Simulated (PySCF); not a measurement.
A molecule has these computed properties:

| Item | Value |
|---|---|
| orbital gap (PBE0/def2-TZVP, PySCF; gas phase, geometry B3LYP-D3(BJ)/def2-SVP) | 8.13 eV |
| orbital gap (ωB97X/def2-TZVP, PySCF; gas phase, geometry B3LYP-D3(BJ)/def2-SVP) | 12.97 eV |
| highest occupied level (ωB97X/def2-TZVP, PySCF; gas phase, geometry B3LYP-D3(BJ)/def2-SVP) | -10.64 eV |
| highest occupied level (PBE0/def2-TZVP, PySCF; gas phase, geometry B3LYP-D3(BJ)/def2-SVP) | -8.14 eV |
| orbital gap (PBE/def2-TZVP, PySCF; gas phase, geometry B3LYP-D3(BJ)/def2-SVP) | 5.30 eV |
| highest occupied level (PBE/def2-TZVP, PySCF; gas phase, geometry B3LYP-D3(BJ)/def2-SVP) | -6.45 eV |

**Question.** Identify it.
A. C4H6OSe (SMILES C1=C[Se]CCO1)
B. C2H6O3Si (SMILES CC(=O)O[SiH2]O)
C. C2H8N2OSi (SMILES C/C=N\[Si@H](N)O)
D. CH3F3OSi (SMILES O[SiH2]C(F)(F)F)

**Answer.** B, C2H6O3Si (SMILES CC(=O)O[SiH2]O). The others differ: CH3F3OSi (SMILES O[SiH2]C(F)(F)F) has orbital gap 6.30 eV (PBE/def2-TZVP, PySCF; gas phase, geometry PBE0-D3(BJ)/def2-SVP) and highest occupied level -7.48 eV (PBE/def2-TZVP, PySCF; gas phase, geometry PBE0-D3(BJ)/def2-SVP); C2H8N2OSi (SMILES C/C=N\[Si@H](N)O) has orbital gap 3.80 eV (PBE/def2-TZVP, PySCF; gas phase, geometry PBE0-D3(BJ)/def2-SVP) and highest occupied level -5.34 eV (PBE/def2-TZVP, PySCF; gas phase, geometry PBE0-D3(BJ)/def2-SVP); C4H6OSe (SMILES C1=C[Se]CCO1) has orbital gap 3.76 eV (PBE/def2-TZVP, PySCF) and highest occupied level -4.60 eV (PBE/def2-TZVP, PySCF).
